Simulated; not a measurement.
F (C2/c), relaxed with LDA (plane waves, PAW): a = 4.904 Å, b = 3.055 Å, c = 6.112 Å, α = 90.00°, β = 90.58°, γ = 90.00°.

- gap (eV): 2.64

### Question
The same phase is relaxed and computed with PBE in the same code. What are the cell and these values now?

### Answer
a = 6.100 Å, b = 3.752 Å, c = 6.883 Å, α = γ = 90.00°, β = 93.04°.

gap (eV): 3.13

Gas or liquid at ambient conditions: F, C2/c (F on 8f). Weakly bound layers, chains or molecules computed without a dispersion correction, so cells and soft constants are ill determined: F, C2/c (F on 8f) with LDA; F, C2/c (F on 8f) with PBE. All cells were relaxed under the symmetry of their starts (and spin orders); stability against distortions was not tested throughout.

Potentials: the later of the program's two PAW sets.

The program is a plane-wave DFT code.
